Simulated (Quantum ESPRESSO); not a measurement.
## Si: field gradients at the nuclei

```xyz
4
Lattice="3.8313 0.0000 0.0000 -1.9157 3.3180 0.0000 0.0000 0.0000 6.3326" Properties=species:S:1:pos:R:3 pbc="T T T"
Si     0.0000     2.2120     0.3990
Si     1.9157     1.1060     5.9336
Si     1.9157     1.1060     3.5653
Si     0.0000     2.2120     2.7673
```
The geometry is a computed Materials Project entry, not a measured one. It is Si in P6₃/mmc; whether this form has been observed was not checked. Stability against distortions was not tested.

Computed: field gradients by PBE PAW (JTH datasets; density from pw.x of a modified build of Quantum ESPRESSO, gradients reconstructed from it by a script), 20 Ha, k-mesh 7×7×4 through Γ.

| site | site symmetry | Vzz (10²¹ V/m²) | η_Q | ∣C_Q∣ (MHz) |
|---|---|---|---|---|
| Si (atoms 1, 2, 3, 4) | 3m | 0.43 | 0.00 | – |

Principal values are ordered |Vxx| ≤ |Vyy| ≤ |Vzz|, η = (Vxx − Vyy)/Vzz, and C_Q = eQVzz/h is given by its size. Cores are frozen. Against all-electron runs on small test molecules, this scheme's |Vzz| missed by −6 % on Si. Static lattice: thermal averaging is not included.
